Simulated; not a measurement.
Ca₂Si₃N₃: a bulk modulus from differences

The cell was found from a structure generator's guess, not taken from experiment.

Method: DFT PBE, scalar-relativistic, plane waves, PAW. The final run on the 8-atom cell used 420 eV, a Γ-centred 6×6×6 mesh, 0.10 eV smearing and no spin polarisation.

```
CELL_PARAMETERS angstrom
3.50962 2.02628 2.81493
-3.50962 2.02628 2.81493
0.00000 -4.05256 2.81493
ATOMIC_POSITIONS crystal
Ca 0.81985 0.81985 0.81985
Ca 0.18015 0.18015 0.18015
Si 0.30674 0.50000 0.69326
Si 0.69326 0.30674 0.50000
Si 0.50000 0.69326 0.30674
N 0.69260 0.00000 0.30740
N 0.30740 0.69260 0.00000
N 0.00000 0.30740 0.69260
```

The cell was set to several volumes, with shape and atoms relaxed at each where symmetry leaves them free. Pressure is positive in compression, and energies count from the lowest row. No row has a gap on its mesh.

```tsv
row	V (Å³/atom)	P (GPa)	ΔE (meV/atom)
1	13.212	15.54	77.3
2	13.662	?	?
3	14.113	6.45	17.0
4	14.563	2.94	4.0
5	15.014	0.00	0.0
6	15.464	-2.42	3.6
7	15.915	-4.40	13.3
8	16.515	-6.43	33.8
```

Question: Find B = −V·ΔP/ΔV from rows 4 and 6 and from rows 1 and 3, and from the two its slope B′ and its value B0 at zero pressure.

Answer: Rows 4 and 6 give −(14.563 + 15.464)/2 × (-2.42 − (2.94))/(15.464 − 14.563) = 89.3 GPa at a mean pressure of 0.26 GPa. Rows 1 and 3 give −(13.212 + 14.113)/2 × (6.45 − (15.54))/(14.113 − 13.212) = 137.8 GPa at a mean pressure of 10.99 GPa. So B′ = (137.8 − 89.3)/(10.99 − (0.26)) = 4.52 and B0 = 89.3 − 4.52 × (0.26) = 88.1 GPa. A third-order Birch–Murnaghan fit to all the energies gives B0 = 88.0 GPa and B′ = 5.2.

Question: Estimate the pressure and energy of row 2.

Answer: From row 5, V0 = 15.014 × (1 + (0.00)/88.1) = 15.014 Å³/atom. Murnaghan's form P = (B0/B′)·[(V0/V)^B′ − 1] gives (88.1/4.52) × [(15.014/13.662)^4.52 − 1] = 10.37 GPa; the computed pressure is 10.62 GPa, so the estimate is off by -0.25 GPa. The work of compression from row 3, with the mean of the two pressures, gives ΔE = 17.0 + (10.37 + 6.45)/2 × (14.113 − 13.662)/160.2 × 1000 = 40.7 meV/atom (1 eV/Å³ = 160.2 GPa); the computed value is 40.7 meV/atom.

An odd number of electrons in the primitive cell allows no gap without spin; a larger cell or a magnetic state could open one. All volumes keep the k mesh of the relaxed cell. A later test with randomly moved atoms came back to the same energy, though modes that don't fit the test's cell weren't probed.

Cost: 9 of the runs behind this (inputs of 8 atoms; 1 unconverged or failed) lasted 62 s to 1.8 min of wall time each (median 87 s), on one thread of Arm Neoverse V1. For example: PBE cell relaxation, 87 s; PBE fixed-volume relaxation (7 runs), 74 s to 1.8 min each. Launch command: `dft run input.yaml --threads 1 --pin off --max-ram 2560MiB --backend cpu --events-out ev --progress --plain --runs-dir out`. This isn't a like-for-like benchmark. The hosts were shared with other jobs. The program was a development build.
